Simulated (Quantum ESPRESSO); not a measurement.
## Kohn-Sham bands of SiO$_{2}$ (Cc)

```xyz
12
Lattice="2.5224 -4.3335 0.0000 2.5224 4.3335 0.0000 -0.2390 0.0000 8.3166" Properties=species:S:1:pos:R:3 pbc="T T T"
Si     0.4455     2.5592    -2.3975
Si     0.3260    -2.5592     1.7608
Si     0.4281    -3.1987    -1.3516
Si     0.3085     3.1987     2.8067
O      0.5872    -2.8428     0.2039
O      0.7067     2.8428    -3.9544
O     -1.9144     0.4360     2.6151
O     -1.7949    -0.4360    -1.5432
O      1.3308    -1.4144     2.2870
O      1.4503     1.4144    -1.8713
O     -1.0686     2.0398    -2.2076
O     -1.1881    -2.0398     1.9507
```

Cell from Materials Project (mp-555235), symmetrised, no further relaxation. COD (Crystallography Open Database) has the formula in 34 space groups, this one among them (matched by group alone). Level: PBEsol, no spin polarisation, no spin-orbit coupling; pw.x of Quantum ESPRESSO at 68 Ry with PseudoDojo potentials, 4×4×4 k-points, Wannier90. Density: 8×8×4 mesh, cold smearing 0.01 Ry.

Energies are relative to the valence-band maximum; weights are on the orthonormalised atomic waves of the pseudopotential files, averaged over the group. 64 electrons a cell are treated as valence.

Q: Into which isolated groups do the bands fall, where do they lie and what are they made of?

A: 
```tsv
bands	from (eV)	to (eV)	filling	weight on atomic waves
1–8	-19.26	-17.08	filled	O 2s 74 %, Si 3p 16 %, Si 3s 8 %
9–16	-9.59	-5.02	filled	O 2p 76 %, Si 3p 14 %, Si 3s 7 %
17–32	-3.11	0.00	filled	O 2p 92 %, Si 3p 4 %
```

The Kohn-Sham gap over both meshes and the path is 5.73 eV.
